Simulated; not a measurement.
Input file for the program:

Input:
```yaml
crystal:
  lattice:
    - [3.4289955605, 0.0, 0.0]
    - [-1.7144977803, 2.9695972649, 0.0]
    - [0.0, 0.0, 7.4025894807]
  atoms:
    - { symbol: B, position: [0.5, 0.0, 0.5] }
    - { symbol: B, position: [0.0, 0.5, 0.1666666667] }
    - { symbol: B, position: [0.5, 0.5, 0.8333333333] }
    - { symbol: As, position: [0.5, 0.0, 0.0] }
    - { symbol: As, position: [0.0, 0.5, 0.6666666667] }
    - { symbol: As, position: [0.5, 0.5, 0.3333333333] }
kpoints:
  mp_grid: { grid: [8, 8, 4] }
basis: { xc_grid: 2 }
hamiltonian:
  xc: pbesol
  pseudopotentials: { paw: { folder: ./paw }, kind: paw }
scf:
  occupations: { method: fixed }
output:
  optics: { e_range: [0.0, 15.0], de: 0.05, sigma: 0.1, bands: { spectra_wanted_up_to: 12 eV } }
```

Output (shortened):

```
output.optics: the spectra are integrated over the Brillouin zone by k·p interpolation around the k-points, where levels, occupations, output.optics.sigma and …
Pseudopotential: B, paw, valence charge 3
Pseudopotential: As, paw, valence charge 15
Functional definition: PBEsol
Crystal: 6 atoms, lattice volume = 75.379 Å³
Basis set: ecut = 420 eV, 1453 PW (Γ), exchange–correlation on 48×48×100 points (8 copies of the dense FFT grid, shifted against one another)
Bands: 33, of which v1, the nominal top of the filled ones, is band 27 counted from 1 (26 counted from 0)
Symmetry: 12 space group operations
Space group: P6222 (ITA 180), of the structure as read, at distance tolerance 4.2e-5 Å
k-points: 30 of 256 (time reversal used)
SCF iter   1: F=—  HF=-14895.993711 eV  |F-HF|=—  |Δ(HF+E_count)|=         —  Δρ=6.72e-2  dr2=4.02e0  ethr=3.10e-3  ⟨swp⟩=4.2  Hψ=3544  notcnv=0  defer=104
preconditioner: auto → Resta (q_TF=auto, 2.581 Å⁻¹)
SCF iter   2: F=—  HF=-14895.031630 eV  |F-HF|=—  |Δ(HF+E_count)|=   9.62e-1  Δρ=3.10e-2  dr2=6.71e-1  ethr=3.10e-3  ⟨swp⟩=2.3  Hψ=1596  notcnv=0  defer=93
SCF iter   3: F=—  HF=-14894.853798 eV  |F-HF|=—  |Δ(HF+E_count)|=   1.78e-1  Δρ=8.00e-3  dr2=3.57e-2  ethr=1.24e-3  ⟨swp⟩=2.2  Hψ=1349  notcnv=0  defer=103
SCF iter   4: F=—  HF=-14894.844614 eV  |F-HF|=—  |Δ(HF+E_count)|=   9.18e-3  Δρ=2.21e-3  dr2=3.99e-3  ethr=6.60e-5  ⟨swp⟩=2.1  Hψ=1813  notcnv=0  defer=119
SCF iter   5: F=—  HF=-14894.842457 eV  |F-HF|=—  |Δ(HF+E_count)|=   2.16e-3  Δρ=5.78e-4  dr2=1.65e-4  ethr=7.39e-6  ⟨swp⟩=2.0  Hψ=1810  notcnv=0  defer=120
SCF iter   6: F=—  HF=-14894.842505 eV  |F-HF|=—  |Δ(HF+E_count)|=   4.85e-5  Δρ=7.40e-5  dr2=3.17e-6  ethr=3.05e-7  ⟨swp⟩=3.0  Hψ=1810  notcnv=0  defer=120
SCF iter   7: F=—  HF=-14894.842494 eV  |F-HF|=—  |Δ(HF+E_count)|=   1.14e-5  Δρ=1.25e-5  dr2=6.03e-8  ethr=5.88e-9  ⟨swp⟩=2.0  Hψ=1259  notcnv=0  defer=52
SCF iter   8: F=—  HF=-14894.842494 eV  |F-HF|=—  |Δ(HF+E_count)|=   2.38e-8  Δρ=1.45e-6  dr2=1.05e-9  ethr=1.12e-10  ⟨swp⟩=2.0  Hψ=1300  notcnv=0  defer=52
SCF iter  10: F=-14894.842494 eV  HF=-14894.842494 eV  |F-HF|=5.46e-12  |Δ(HF+E_count)|=  3.64e-12  Δρ=3.08e-8  dr2=6.57e-13  ethr=1.00e-12  ⟨swp⟩=8.6  Hψ=3867  notcnv=0
SCF 1 converged in 10 iterations: F = -14894.842494 eV  dr2 = 6.57e-13
NSCF: frozen V_eff on 30 k-points
Optics k sum: 0 of 30 k-points
Optics k sum: 2 of 30 k-points
Optics k sum: 3 of 30 k-points
Optics k sum: 5 of 30 k-points
Optics k sum: 6 of 30 k-points
Optics k sum: 8 of 30 k-points
Optics k sum: 9 of 30 k-points
Optics k sum: 11 of 30 k-points
Optics k sum: 12 of 30 k-points
Optics k sum: 14 of 30 k-points
Optics k sum: 15 of 30 k-points
Optics k sum: 17 of 30 k-points
Optics k sum: 18 of 30 k-points
Optics k sum: 20 of 30 k-points
Optics k sum: 21 of 30 k-points
Optics k sum: 23 of 30 k-points
Optics k sum: 24 of 30 k-points
Optics k sum: 26 of 30 k-points
Optics k sum: 27 of 30 k-points
Optics k sum: 29 of 30 k-points
Optics k sum: 30 of 30 k-points
Optics k sum: 0 of 30 k-points
Optics k sum: 2 of 30 k-points
Optics k sum: 3 of 30 k-points
Optics k sum: 5 of 30 k-points
Optics k sum: 6 of 30 k-points
Optics k sum: 8 of 30 k-points
Optics k sum: 9 of 30 k-points
Optics k sum: 11 of 30 k-points
Optics k sum: 12 of 30 k-points
Optics k sum: 14 of 30 k-points
Optics k sum: 15 of 30 k-points
Optics k sum: 17 of 30 k-points
Optics k sum: 18 of 30 k-points
Optics k sum: 20 of 30 k-points
Optics k sum: 21 of 30 k-points
Optics k sum: 23 of 30 k-points
Optics k sum: 24 of 30 k-points
Optics k sum: 26 of 30 k-points
Optics k sum: 27 of 30 k-points
Optics k sum: 29 of 30 k-points
Optics k sum: 30 of 30 k-points
NSCF: frozen V_eff on 1 k-points
NSCF: frozen V_eff on 1 k-points
output.optics: what the bands over the 52 summed would add to eps1, eps2 and the energy-loss function is held between a lower and an upper bound (6 Lanczos …
SCF converged after 10 iterations
Free energy (F): -14894.842494 eV
Harris-Foulkes:  -14894.842494 eV  (|F-HF|=5.46e-12)
Internal energy: -14894.842494 eV  (E = F + TS)
E sigma→0 (E₀):  -14894.842494 eV
Fermi energy:    12.365343 eV
--- Per-component energies (eV) ---
  E_band       = -594.783184
  E_kinetic    = 436.696951
  E_local      = -5544.602842  (includes V_loc(G=0)·N_el)
  E_nonlocal   = -1147.269420
  E_hartree    = 3174.747206
  E_xc         = -307.802752
  E_vxc        = -337.036397  (∫ρ·V_xc dr)
  E_paw        = -6141.120413  (= ΣΔE_a)
  E_vpaw       = -352.065865  (= ΣTr[D̂ρ^β])
  E_aug_tail   = -0.000014  (compensation charges beyond the density's cutoff)
  E_ewald      = -5368.434632
  E_core_change = 2.943423  (= ΣΔE_core)
  E_smearing   =  0.000000  (= −TS)
  E_closure    =  0.000000  (closes the sum)
  Σ components = -14894.842494   (vs F -14894.842494, Δ=0.00e0)
  [band-id]    e_kinetic+e_local+e_nonlocal+2·e_hartree+e_vxc+e_vpaw+e_augmentation_tail = -594.783175   (vs E_band -594.783184, Δ=8.97e-6)
--- Band table (eV; the first three rows and the last of 30) ---
  k-point 0: bands = ["-24.0982", "-24.0982", "-24.0781", "-24.0781", "-24.0757", "-24.0719", "-24.0657", "-24.0615", "-24.0615", "-24.0615", "-24.0609", "-24.0579", "-24.0579", "-24.0536", "-24.0536", "-4.0979", "-1.6745", "-1.6745", "5.8075", "5.8075", …
  k-point 1: bands = ["-24.1054", "-24.0885", "-24.0781", "-24.0772", "-24.0762", "-24.0729", "-24.0663", "-24.0635", "-24.0615", "-24.0612", "-24.0602", "-24.0600", "-24.0566", "-24.0552", "-24.0514", "-3.9434", "-2.7187", "-0.4244", "3.8294", "7.9555", …
  k-point 2: bands = ["-24.1080", "-24.0789", "-24.0789", "-24.0773", "-24.0773", "-24.0766", "-24.0649", "-24.0649", "-24.0645", "-24.0599", "-24.0599", "-24.0592", "-24.0592", "-24.0543", "-24.0506", "-3.4815", "-3.4815", "0.4554", "2.6973", "8.5438", …
  k-point 29: bands = ["-24.0984", "-24.0963", "-24.0896", "-24.0751", "-24.0730", "-24.0716", "-24.0618", "-24.0593", "-24.0580", "-24.0571", "-24.0555", "-24.0543", "-24.0530", "-24.0514", "-24.0495", "-0.6545", "0.1196", "0.2748", "2.5687", "4.1683", …
```

Cost: very roughly 3 core-minutes on shared cores.

Space group P6_222. The start of the workflow was typed in or built on a structure type; neither database checked (COD, Materials Project) lists it. It is not the phase usual at ambient conditions (space group No. 216). The PBEsol relaxation kept the symmetry of its start; of distortions, only those at the zone centre were tested. Its formation energy is positive at this level, so the cell may be metastable or incomplete. Scalar-relativistic: spin–orbit coupling is off unless named, which matters more the heavier the elements.

Potentials: the earlier of the program's two PAW sets. The files were generated under PBE; for other functionals the program regenerates the frozen cores, and for LDA and PBEsol the local potential too.

The program is a plane-wave DFT code.
